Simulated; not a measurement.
MnF2:
```
MnF2
1.0
    3.43200    -3.43200     0.00000
    3.43200     3.43200     0.00000
    0.00000     0.00000     3.27309
Mn F
2 4
Direct
  0.50000   0.50000   0.50000
  0.00000   0.00000   0.00000
  0.30309   0.30309   0.00000
  0.69691   0.69691   0.00000
  0.19691   0.80309   0.50000
  0.80309   0.19691   0.50000
```
The run started spin-polarised and ended antiferromagnetic, with opposite moments on the two Mn atoms.

Tensor components refer to the Cartesian frame of this cell.

Problem. Give the high-frequency dielectric tensor and the Born effective charge tensors of the independent atoms from DFPT, the unnamed program at the PBEsol level (PAW).

Solution. 
ε∞:
```
3.06  0.00  0.00
0.00  3.06  0.00
0.00  0.00  3.00
```
Z* of atom 1 (Mn), rows: field, columns: displacement, in e:
```
2.14  0.00  0.00
0.00  2.58  0.00
0.00  0.00  2.66
```
Z* of atom 3 (F), rows: field, columns: displacement, in e:
```
-1.69   0.00   0.00
 0.00  -0.67   0.00
 0.00   0.00  -1.33
```

Space group P4_2/mnm (rutile). The PBEsol relaxation kept the symmetry of its start, as lowered by the spin order; of distortions, only those at the zone centre were tested. The final state is antiferromagnetic, chosen from 5 collinear starts compared on coarse meshes (ties went to the first, and starts can fall back to one state), not a proven ground state. No Hubbard U is applied.

Potentials: the later of the program's two PAW sets.
